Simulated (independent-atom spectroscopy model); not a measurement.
## Ion backscattering of Sr₃Ga₄Ir₄

Material: Sr₃Ga₄Ir₄, density 9.316 g/cm³ (from a DFT-relaxed cell). Simulated ion backscattering from a thin film (Rutherford cross sections with L'Ecuyer screening, mean atomic weights, no energy loss or resonances); ideal resolution, and atoms about as light as the ion give no peak.

Conditions: 2.3 MeV ⁴He ions, scattering angle 120°.

| energy (keV) | assignment | relative intensity | kinematic factor | cross section (b/sr) |
| --- | --- | --- | --- | --- |
| 1936 | Ga | 16.3 | 0.8416 | 1.66 |
| 2005 | Sr | 18.4 | 0.8718 | 2.50 |
| 2161 | Ir | 100.0 | 0.9394 | 10.2 |
